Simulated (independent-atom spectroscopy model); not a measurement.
## Microprobe k-ratios of LiCNO

Material: LiCNO, density 1.824 g/cm³ (from a DFT-relaxed cell). k-ratios are calculated against notional pure-element standards by Monte Carlo with 8000 tracks; absorption is included, secondary fluorescence is not, and H to Be give no line. Absorption of lines under 1 keV comes from tables that are poor there, so their k-ratios are uncertain by tens of per cent; lines near an edge of the matrix are ill-defined too.

Beam 10 keV at normal incidence, take-off angle 40°.

| line | mass share (%) | k-ratio | k / mass fraction | escaping fraction | mean depth (nm) |
| --- | --- | --- | --- | --- | --- |
| C Kα | 24.5 | 0.174 | 0.71 | 0.45 | 600 |
| N Kα | 28.6 | 0.128 | 0.45 | 0.34 | 590 |
| O Kα | 32.7 | 0.129 | 0.39 | 0.33 | 580 |

Run: 0.39 s of CPU time on 1 thread of Intel(R) Xeon(R) Processor @ 2.60GHz (shared host), peak memory 0.87 GiB. The time includes the standards where they had not yet been cached.
